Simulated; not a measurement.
V₂OSe₂:
```xyz
5
Lattice="3.8937 0.0000 0.0000 0.0000 3.8937 0.0000 0.0000 0.0000 33.0000" Properties=species:S:1:pos:R:3 pbc="T T F"
O      0.0000     0.0000    16.5000
V      1.9468     0.0000    16.5000
V      0.0000     1.9468    16.5000
Se     1.9468     1.9468    18.2254
Se     1.9468     1.9468    14.7746
```
The run is spin-polarised; directions of the spins, atom by atom: 0 ↑ ↓ 0 0.
Free-standing layer in the xy plane with vacuum along z and no interaction between images.

Relaxed with PBE. Special points in fractions of this cell's reciprocal vectors: M (0.500, 0.500, 0.000); Γ (0.000, 0.000, 0.000); X (0.000, 0.500, 0.000).

Question: List the band energies nearest the Fermi level at these points for PBE (plane waves, PAW).

Answer: In eV from the Fermi level; about four levels below and three above (degenerate sets whole), none deeper than 8.9 eV; points with the same levels are listed once.

```
k                      below           above
---  -----------------------  --------------
M ↑  -2.68 -2.47 -0.90 -0.25  0.77 1.06 1.92
Γ ↑  -1.23 -1.13 -1.13 -0.65  0.10 0.62 1.08
X ↑  -2.19 -2.15 -0.70 -0.46  0.55 1.09 1.52
X ↓  -2.18 -2.05 -1.97 -0.45  0.44 0.63 0.94
```

Space group P4/mmm (V2Se2O-type). The layer was typed in or built on a layer type; whether it exists free-standing was not checked. The PBE relaxation kept the symmetry of its start, as lowered by the spin order; whether a distortion lowers the energy is not shown. Spin order of the final state: antiferromagnetic, chosen from 5 collinear starts compared on coarse meshes (ties went to the first, and starts can fall back to one state), not a proven ground state. No Hubbard U is applied. The compound may be a true metal, but semilocal functionals without U, or a wrong spin order, can also close a gap. Point labels and valley counts follow the cell and symmetry of the run, lower than the named group. Spin–orbit coupling is left out wherever it is not named.

Potentials: the later of the program's two PAW sets.
